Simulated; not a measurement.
PbI2 (space group R-3m)

```
PbI2
1.0
    2.27616     1.31414     7.05574
   -2.27616     1.31414     7.05574
    0.00000    -2.62829     7.05574
Pb I
1 2
Cartesian
  0.00000   0.00000   0.00000
  0.00000   0.00000  16.00525
  0.00000   0.00000   5.16198
```

Equation-of-state scan: isotropic scaling of the cell above, V₀ being its volume. The atoms relax within the cell's symmetry.

These are PBE-D3(BJ) (plane waves to 420 eV, PAW, scalar-relativistic) values and carry that method's errors. k mesh 9×9×9 (Γ-centred), Fermi-Dirac smearing 0.05 eV. E stands for the smeared free energy. Stress and pressure are positive under compression. With the shape held, the modulus is that of even scaling; a crystal free to change shape is softer. PbI2 was relaxed with its symmetry unable to fall. Spin-orbit coupling is left out, though I and Pb are heavy. The zero of ΔE is the relaxed starting cell.

```tsv
V (Å³/atom)	ΔE (meV/atom)
37.989	23.5
38.834	14.2
39.678	7.5
40.522	3.2
41.366	0.7
42.210	0.0
43.055	0.7
43.899	withheld
44.743	5.5
45.587	9.2
46.431	13.7
```

### Question
Fit a third-order Birch-Murnaghan form (E₀, V₀, B₀, B₀′ free) to the given rows and predict ΔE at V = 43.899.

### Answer
Least squares on the 10 given rows: ΔE = E₀ + (9V₀B₀/16)·y²·[2 + (B₀′ − 4)y], y = (V₀/V)^(2/3) − 1, with V₀ = 42.205 Å³/atom, B₀ = 13.47 GPa (160.2 GPa = 1 eV/Å³; the term in eV is multiplied by 1000), B₀′ = 7.15, E₀ = 0.01 meV/atom; root-mean-square residual 0.03 meV/atom. At 43.899 the fit gives 2.6 meV/atom; the calculation gives 2.6 meV/atom, the same to the digits shown. For the pressure the fit gives -0.46 GPa against the computed -0.46 GPa.

(A scan under strain: stresses follow from slopes of the energy per volume, elastic moduli from its curvatures.)
